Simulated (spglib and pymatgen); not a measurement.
```yaml
crystal:
  lattice:
    - [4.57392, 0.00000, 0.00000]
    - [0.00000, 4.57392, 0.00000]
    - [0.00000, 0.00000, 4.57392]
  atoms:
    - { symbol: Lu, position: [0.00000, 0.00000, 0.00000] }
    - { symbol: In, position: [0.50000, 0.00000, 0.50000] }
    - { symbol: In, position: [0.00000, 0.50000, 0.50000] }
    - { symbol: In, position: [0.50000, 0.50000, 0.00000] }
```

**Question.** Reduce this cell to its standard setting and name the space group.

**Answer.** Cubic, point group m-3m, Pearson symbol cP4, Cu3Au type structure; the primitive cell holds 4 atoms. Sites, in one of the equivalent choices of origin:

Space group Pm-3m (No. 221); a = b = c = 4.574 Å, α = β = γ = 90.00°

```tsv
atom	site	symmetry	x	y	z
Lu	1a	m-3m	0.0000	0.0000	0.0000
In	3c	4/mm.m	0.0000	0.5000	0.5000
```

The structure is the DFT-relaxed one (GGA, GGA+U or r2SCAN) of Materials Project entry mp-977. By spglib and pymatgen, symprec 0.01 Å.
